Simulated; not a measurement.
Si:
```yaml
crystal:
  lattice:
    - [0.00000, 2.71985, 2.71985]
    - [2.71985, 0.00000, 2.71985]
    - [2.71985, 2.71985, 0.00000]
  atoms:
    - { symbol: Si, position: [0.75000, 0.75000, 0.75000] }
    - { symbol: Si, position: [0.50000, 0.50000, 0.50000] }
```

Relaxed with HSE06. Special points in fractions of this cell's reciprocal vectors: Γ (0.000, 0.000, 0.000); X (0.500, 0.000, 0.500); U (0.625, 0.250, 0.625); K (0.375, 0.375, 0.750); L (0.500, 0.500, 0.500); W (0.500, 0.250, 0.750).

**Question.** List the band energies nearest the valence-band maximum at these points for plane-wave PAW HSE06.

**Answer.** In eV from the valence-band maximum; about four levels below and three above (degenerate sets whole), none deeper than 8.9 eV; points with the same levels are listed once.

```
k                    below                  above
-  -----------------------  ---------------------
Γ           0.00 0.00 0.00         3.31 3.31 3.31
X  -8.66 -8.66 -3.13 -3.13  1.29 1.29 11.43 11.43
U        -7.99 -4.68 -2.65         1.82 4.93 8.59
L        -7.70 -1.31 -1.31         2.21 4.13 4.13
W  -8.47 -8.47 -4.18 -4.18    5.03 5.03 5.94 5.94
```

Space group Fd-3m (diamond). Symmetry was held in the HSE06 relaxation. The hybrid was solved on a coarse mesh, the path and, where they were found, the r²SCAN edge points; its band edges are the extreme levels among these.

Potentials: the earlier of the program's two PAW sets. The files were generated under PBE; for other functionals the program regenerates the frozen cores, and for LDA and PBEsol the local potential too.
